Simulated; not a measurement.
GdSi₂Ni₂:
```xyz
5
Lattice="-1.9837 1.9837 4.7642 1.9837 -1.9837 4.7642 1.9837 1.9837 -4.7642" Properties=species:S:1:pos:R:3 pbc="T T T"
Gd     0.0000     0.0000     0.0000
Si     0.0000     0.0000     5.9921
Si     0.0000     0.0000     3.5364
Ni     1.9837     0.0000     2.3821
Ni     0.0000     1.9837     2.3821
```
The run started spin-polarised and ended ferromagnetic.

Relaxed with r²SCAN.

**Question.** Which orbitals make up the states near the Fermi level in DFT-r²SCAN with PAW potentials?

**Answer.** Within 0.5 eV of the Fermi level: Ni 3d 50 %, Si 3p 21 %, Gd 5d 20 %. Projections are on Löwdin-orthogonalised atomic valence shells; empty p or d shells of many metals are not among them.

**Question.** Tabulate the density of states.

**Answer.** States/eV per cell of 5 atoms, in 0.25 eV bins, energy from the Fermi level.

```
E (eV)  total  Ni 3d  Gd 4f  Si 3p
------  -----  -----  -----  -----
-7.85    1.12   0.10   0.01   0.19
-7.60    1.05   0.12   0.01   0.17
-7.35    0.98   0.13   0.01   0.14
-7.10    0.52   0.09   0.01   0.06
-6.85    0.03   0.01   0.00   0.00
-6.60    0.00   0.00   0.00   0.00
-6.35    0.00   0.00   0.00   0.00
-6.10    0.00   0.00   0.00   0.00
-5.85    0.48   0.05   0.03   0.26
-5.60    2.13   0.31   0.13   1.06
-5.35    2.78   0.45   0.27   1.28
-5.10    3.33   0.48   1.17   1.06
-4.85   26.53   0.58  24.49   0.94
-4.60    3.40   0.73   1.26   0.93
-4.35    1.73   0.52   0.20   0.65
-4.10    2.25   0.89   0.10   0.87
-3.85    3.53   1.57   0.07   1.37
-3.60    6.08   3.15   0.06   2.16
-3.35    5.59   3.01   0.04   1.81
-3.10    7.05   4.68   0.05   1.60
-2.85    9.96   7.53   0.05   1.43
-2.60    5.55   4.36   0.03   0.67
-2.35    9.16   7.60   0.02   0.78
-2.10    9.68   8.45   0.02   0.53
-1.85   11.56  10.52   0.03   0.46
-1.60    4.93   4.07   0.01   0.42
-1.35    3.81   2.35   0.01   0.60
-1.10    2.56   1.42   0.02   0.50
-0.85    2.32   1.16   0.02   0.45
-0.60    3.74   2.25   0.02   0.66
-0.35    4.65   2.77   0.03   0.84
-0.10    3.52   1.76   0.03   0.75
0.15     2.49   1.07   0.04   0.57
0.40     1.98   0.70   0.05   0.48
0.65     1.80   0.54   0.07   0.46
0.90     1.56   0.42   0.09   0.40
1.15     1.27   0.30   0.11   0.32
1.40     0.96   0.20   0.13   0.24
1.65     1.30   0.19   0.41   0.25
1.90     2.50   0.19   1.48   0.22
2.15    13.71   0.33  11.88   0.37
2.40    12.75   0.28  11.02   0.37
2.65     1.85   0.18   0.56   0.27
2.90     1.64   0.18   0.23   0.28
3.15     2.81   0.29   0.47   0.53
3.40     2.65   0.27   0.24   0.47
3.65     2.80   0.27   0.17   0.51
3.90     2.94   0.26   0.13   0.51
4.15     2.91   0.23   0.09   0.48
4.40     3.12   0.21   0.08   0.53
4.65     3.39   0.19   0.06   0.57
```

Space group I4/mmm. The first step of the workflow began from a Materials Project structure, measured or hypothetical; the Crystallography Open Database copy checked does not list it. Its standing as an ambient phase is unchecked. The cell was relaxed with r²SCAN under the symmetry of its start; its stability against distortions is not shown here. Magnetic state: ferromagnetic, the only order run, not a proven ground state. Caveat: open 4f shells can settle in a state that is not the lowest. Other orbital occupations within this spin state were not tried. No Hubbard U is applied. Spin–orbit coupling is left out wherever it is not named.

Potentials: the later of the program's two PAW sets.
